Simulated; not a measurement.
Ta:
```
Ta
1.0
   -1.64070     1.64070     1.64070
    1.64070    -1.64070     1.64070
    1.64070     1.64070    -1.64070
Ta
1
Direct
  0.00000   0.00000   0.00000
```

Relaxed with PBEsol. Special points in fractions of this cell's reciprocal vectors: Γ (0.000, 0.000, 0.000); H (0.500, -0.500, 0.500); N (0.000, 0.000, 0.500); P (0.250, 0.250, 0.250).

**Question.** List the band energies nearest the Fermi level at these points for DFT-PBEsol with PAW potentials.

**Answer.** In eV from the Fermi level; about four levels below and three above (degenerate sets whole), none deeper than 8.9 eV; points with the same levels are listed once.

```
k              below           above
-  -----------------  --------------
Γ              -7.98  0.73 0.73 0.73
H        -3.92 -3.92  7.02 7.02 7.02
N        -4.46 -1.60  1.71 3.97 5.02
P  -1.23 -1.23 -1.23  5.21 5.21 7.22
```

Space group Im-3m (bcc (W type)). The PBEsol relaxation kept the symmetry of its start. The run is not spin-polarised. Scalar-relativistic: spin–orbit coupling is off unless named, which matters more the heavier the elements.

Potentials: the earlier of the program's two PAW sets. The files were generated under PBE; for other functionals the program regenerates the frozen cores, and for LDA and PBEsol the local potential too.
